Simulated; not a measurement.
KMnF3:
```cif
data_F6K2Mn2
_chemical_formula_sum 'K2 Mn2 F6'
_space_group_name_H-M_alt 'P 1'
_space_group_IT_number 1
_cell_length_a 5.90569
_cell_length_b 5.90569
_cell_length_c 5.90569
_cell_angle_alpha 60.000
_cell_angle_beta 60.000
_cell_angle_gamma 60.000
loop_
_space_group_symop_operation_xyz
  'x, y, z'
loop_
_atom_site_label
_atom_site_type_symbol
_atom_site_fract_x
_atom_site_fract_y
_atom_site_fract_z
_atom_site_occupancy
K1 K 0.25000 0.25000 0.25000 1
Mn1 Mn 0.00000 0.00000 0.00000 1
F1 F 0.75000 0.25000 0.25000 1
F2 F 0.75000 0.25000 0.75000 1
F3 F 0.75000 0.75000 0.25000 1
K2 K 0.75000 0.75000 0.75000 1
Mn2 Mn 0.50000 0.50000 0.50000 1
F4 F 0.25000 0.75000 0.75000 1
F5 F 0.25000 0.75000 0.25000 1
F6 F 0.25000 0.25000 0.75000 1
```
The run started spin-polarised and ended in G-type antiferromagnetic order (nearest Mn neighbours antiparallel).

Relaxed with r²SCAN.

### Question
Which orbitals make up the states near the band edges in plane-wave PAW r²SCAN?

### Answer
Top 1 eV of the valence band: Mn 3d 79 %, F 2p 18 %. Bottom 1 eV of the conduction band: mostly Mn 3d, though the very edge is a weak tail of mainly K 4s weight. Projections are on Löwdin-orthogonalised atomic valence shells; empty p or d shells of many metals are not among them.

### Question
Tabulate the density of states.

### Answer
States/eV per cell of 10 atoms, in 0.25 eV bins, energy from the valence-band maximum.

```csv
E (eV),total,F 2p,Mn 3d,K 4s
-7.49,0.00,0.00,0.00,0.00
-7.24,0.71,0.61,0.00,0.00
-6.99,3.34,2.82,0.12,0.00
-6.74,4.75,4.01,0.28,0.00
-6.49,5.36,4.57,0.40,0.00
-6.24,9.88,7.85,1.89,0.00
-5.99,11.20,10.06,0.91,0.03
-5.74,21.07,19.26,1.28,0.18
-5.49,9.76,8.51,0.92,0.16
-5.24,7.73,6.84,0.69,0.08
-4.99,10.95,10.25,0.44,0.09
-4.74,14.54,13.92,0.34,0.09
-4.49,26.44,25.84,0.31,0.05
-4.24,13.51,13.36,0.05,0.01
-3.99,4.77,4.75,0.00,0.00
-3.74,0.00,0.00,0.00,0.00
-3.49,0.00,0.00,0.00,0.00
-3.24,0.00,0.00,0.00,0.00
-2.99,0.00,0.00,0.00,0.00
-2.74,0.00,0.00,0.00,0.00
-2.49,0.00,0.00,0.00,0.00
-2.24,0.00,0.00,0.00,0.00
-1.99,0.00,0.00,0.00,0.00
-1.74,0.00,0.00,0.00,0.00
-1.49,0.00,0.00,0.00,0.00
-1.24,24.00,2.59,21.29,0.03
-0.99,0.00,0.00,0.00,0.00
-0.74,0.00,0.00,0.00,0.00
-0.49,0.00,0.00,0.00,0.00
-0.24,4.14,0.63,3.33,0.00
0.01,11.86,2.18,9.38,0.00
0.26,0.00,0.00,0.00,0.00
0.51,0.00,0.00,0.00,0.00
0.76,0.00,0.00,0.00,0.00
1.01,0.00,0.00,0.00,0.00
1.26,0.00,0.00,0.00,0.00
1.51,0.00,0.00,0.00,0.00
1.76,0.00,0.00,0.00,0.00
2.01,0.00,0.00,0.00,0.00
2.26,0.00,0.00,0.00,0.00
2.51,0.00,0.00,0.00,0.00
2.76,0.00,0.00,0.00,0.00
3.01,0.00,0.00,0.00,0.00
3.26,0.00,0.00,0.00,0.00
3.51,0.14,0.00,0.00,0.08
3.76,0.28,0.01,0.00,0.16
4.01,0.43,0.02,0.04,0.21
4.26,24.27,0.86,22.36,0.32
4.51,0.95,0.04,0.32,0.31
4.76,2.11,0.07,0.79,0.48
5.01,3.54,0.13,1.81,0.43
5.26,0.27,0.02,0.10,0.07
5.51,8.85,0.66,7.25,0.40
5.76,4.41,0.39,3.01,0.62
6.01,1.52,0.13,0.28,0.76
6.26,1.86,0.15,0.16,1.04
6.51,1.54,0.12,0.08,0.78
6.76,2.28,0.16,0.14,0.81
7.01,5.52,0.29,0.32,0.71
7.26,7.22,0.25,0.21,0.76
7.51,8.64,0.20,0.12,1.17
7.76,7.29,0.11,0.06,0.66
8.01,4.21,0.04,0.03,0.04
```

Space group Pm-3m (cubic perovskite). The first step of the workflow began from a Materials Project structure, measured or hypothetical; the Crystallography Open Database files this formula in space group No. 221, but the cells were not matched. Its standing as an ambient phase is unchecked. The cell was relaxed with r²SCAN under the symmetry of its start, as lowered by the spin order; its stability against distortions is not shown here. Spin order of the final state: antiferromagnetic, chosen from 4 collinear starts compared on coarse meshes (ties went to the first, and starts can fall back to one state), not a proven ground state. Other orbital occupations within this spin state were not tried. No Hubbard U is applied.

Potentials: the later of the program's two PAW sets.
